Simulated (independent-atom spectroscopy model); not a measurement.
X-ray reflectivity of Pt / NiO / Ir / Si

Calculated: specular X-ray reflectivity by Parratt recursion with Névot-Croce roughness and Henke factors; no beam divergence or background; θ is the grazing angle of incidence, not 2θ. Photon energy 17479.3 eV; layers from the top.

```csv
layer,density (g/cm³),thickness (nm),roughness of its top (nm)
Pt,20.9,8.71,0.57
NiO,6.5,23,0.54
Ir,22.21,33.9,0.67
Si,2.33,substrate,0.2
```

(θ (°), log₁₀ R): (0.060, -0.02), (0.070, -0.03), (0.080, -0.03), (0.090, -0.03), (0.100, -0.04), (0.110, -0.04), (0.120, -0.05), (0.130, -0.05), (0.140, -0.06), (0.150, -0.07), (0.160, -0.07), (0.170, -0.08), (0.180, -0.10), (0.190, -0.10), (0.200, -0.11), (0.210, -0.14), (0.220, -0.17), (0.230, -0.15), (0.240, -0.18), (0.250, -0.24), (0.260, -0.44), (0.270, -0.29), (0.280, -0.31), (0.290, -0.45), (0.300, -0.76), (0.310, -1.10), (0.320, -0.93), (0.330, -0.99), (0.340, -1.24), (0.350, -2.21), (0.360, -2.12), (0.370, -1.68), (0.380, -1.42), (0.390, -1.67), (0.400, -2.14), (0.410, -1.82), (0.420, -1.66), (0.430, -1.35), (0.440, -1.48), (0.450, -1.83), (0.460, -1.91), (0.470, -2.49), (0.480, -2.00), (0.490, -1.86), (0.500, -2.27), (0.510, -2.35), (0.520, -2.73), (0.530, -3.16), (0.540, -2.55), (0.550, -3.06)

The reflectivity stays below one half from 0.28° on. Away from its ends the grid shows 7 minima deeper than 0.02 in log₁₀ R, and log₁₀ R is -3.1 at 0.55°. Above the critical angle this step would barely resolve the fastest fringes.
